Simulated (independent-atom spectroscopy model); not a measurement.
X-ray reflectivity of CdTe / SiO₂

Calculated: specular X-ray reflectivity by Parratt recursion with Névot-Croce roughness and Henke factors; no beam divergence or background; θ is the grazing angle of incidence, not 2θ. Photon energy 10000 eV; layers from the top.

```
layer  density (g/cm³)  thickness (nm)  roughness of its top (nm)
 CdTe             5.51            7.28                       0.39
 SiO₂              2.2       substrate                       0.98
```

```tsv
θ (°)	log₁₀ R
0.1	-0.03
0.15	-0.06
0.2	-0.30
0.25	-0.56
0.3	-0.85
0.35	-1.18
0.4	-1.58
0.45	-2.04
0.5	-2.55
0.55	-2.93
0.6	-2.94
0.65	-2.88
0.7	-2.89
0.75	-2.97
0.8	-3.12
0.85	-3.31
0.9	-3.54
0.95	-3.77
1	-3.92
1.05	-3.99
1.1	-4.03
1.15	-4.07
1.2	-4.14
1.25	-4.23
1.3	-4.34
1.35	-4.47
1.4	-4.59
1.45	-4.70
1.5	-4.78
1.55	-4.86
1.6	-4.94
1.65	-5.01
1.7	-5.10
1.75	-5.19
1.8	-5.28
1.85	-5.37
1.9	-5.46
1.95	-5.54
2	-5.63
2.05	-5.71
2.1	-5.79
2.15	-5.88
2.2	-5.96
2.25	-6.05
2.3	-6.13
2.35	-6.22
2.4	-6.31
2.45	-6.39
2.5	-6.48
2.55	-6.56
2.6	-6.65
2.65	-6.74
2.7	-6.83
2.75	-6.91
2.8	-7.00
2.85	-7.09
2.9	-7.18
2.95	-7.27
3	-7.36
3.05	-7.45
```

The reflectivity stays below one half from 0.25° on. Away from its ends the grid shows 1 minimum deeper than 0.02 in log₁₀ R, and log₁₀ R is -7.5 at 3.05°.
